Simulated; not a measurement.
The cell whose phonons are given is a generated cell of MgZn2: the first start was made by placing the elements on the sites of a structure type, and the end was not matched to a known phase here, so it may be hypothetical. Known forms of MgZn2 include space group No. 194.

Phonons of a relaxed structure of MgZn$_{2}$ by density-functional perturbation theory (low response-accuracy setting, no LO–TO term) at Γ and zone-boundary points with q components 0 or ½ of the primitive reciprocal vectors. Computed with PBE (plane waves to 420 eV, PAW, scalar-relativistic). Γ-centred k-mesh 18×18×8, Fermi–Dirac smearing 0.05 eV. The values are rounded to 5 cm⁻¹; in metals and narrow-gap cells they move by 10 % and more with mesh and smearing.

```
MgZn2
1.0
    3.03804     0.00000     0.00000
   -1.51902     2.63102     0.00000
    0.00000     0.00000     6.64018
Mg Zn
1 2
Direct
  0.00000   0.00000   0.00000
  0.33333   0.66667   0.34442
  0.66667   0.33333   0.65558
```

Space group P-3m1 (No. 164).

**Question.** Are there soft modes? Where, and how strong?

**Answer.** No instability shows at these points (nothing beyond 15i cm⁻¹, the threshold used here). Other wavevectors were not sampled, so this does not prove stability.

**Question.** Give the phonon wavenumbers.

**Answer.** 
```json
[
 {"q": "Γ", "wavenumbers (cm⁻¹; i marks imaginary)": "0 (×3), 80 (×2), 115 (×2), 165, 230"},
 {"q": "M (½, 0, 0)", "wavenumbers (cm⁻¹; i marks imaginary)": "40, 55, 75, 80, 130, 135, 190, 210, 295"},
 {"q": "A (0, 0, ½)", "wavenumbers (cm⁻¹; i marks imaginary)": "45 (×2), 55 (×2), 95, 120 (×2), 120, 235"},
 {"q": "L (½, 0, ½)", "wavenumbers (cm⁻¹; i marks imaginary)": "35, 55, 75, 80, 130, 145, 190, 210, 295"}
]
```

No spin polarisation in the result.
